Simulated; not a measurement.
AgRhO2 in space group R-3m (No. 166; Ag on 3a, Rh on 3b, O on 6c) under volume change, PBEsol (plane waves, PAW), shape and atoms relaxed at each volume.

| V (Å³/atom) | E − E(relaxed) (meV/atom) | P (GPa) |
|---|---|---|
| 11.374 | 60.5 | 18.69 |
| 11.749 | (withheld) | (withheld) |
| 12.124 | 6.0 | 5.29 |
| 12.499 | 0.0 | 0.00 |
| 12.874 | (withheld) | (withheld) |
| 13.249 | 20.5 | -8.31 |
| 13.624 | 43.8 | -11.52 |

What belongs in the gaps?


- 11.749, E − E(relaxed) (meV/atom): 25.4
- 11.749, P (GPa): 11.47
- 12.874, E − E(relaxed) (meV/atom): 5.4
- 12.874, P (GPa): -4.50

What does a third-order Birch–Murnaghan fit give for V₀, B₀ and B′?

V₀ = 12.50 Å³/atom, B₀ = 162 GPa, B′ = 4.3.

The workflow started from a Materials Project entry (that database holds measured and hypothetical structures alike); the Crystallography Open Database copy checked does not list it. Whether it is the stable phase at ambient conditions was not checked. Symmetry was held in the PBEsol relaxation; its stability against distortions is not shown here. No spin polarisation was allowed. Spin–orbit coupling is left out wherever it is not named.

Potentials: the later of the program's two PAW sets.
